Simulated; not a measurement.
### Question
ScTi3N (anti-perovskite, Pm-3m) is relaxed with DFT-PBEsol with PAW potentials. What lattice parameters of the conventional cell result?

### Answer
a = 4.197 Å.

### Question
Is it a metal or does it have a gap at this level?

### Answer
No gap at this level.

The start of the workflow was typed in or built on a structure type; neither database checked (COD, Materials Project) lists it. Whether it is the stable phase at ambient conditions was not checked. The cell was relaxed with PBEsol under the symmetry of its start; its stability against distortions is not shown here. The workflow began spin-polarised and lost its moments.

Potentials: the earlier of the program's two PAW sets. The files were generated under PBE; for other functionals the program regenerates the frozen cores, and for LDA and PBEsol the local potential too.
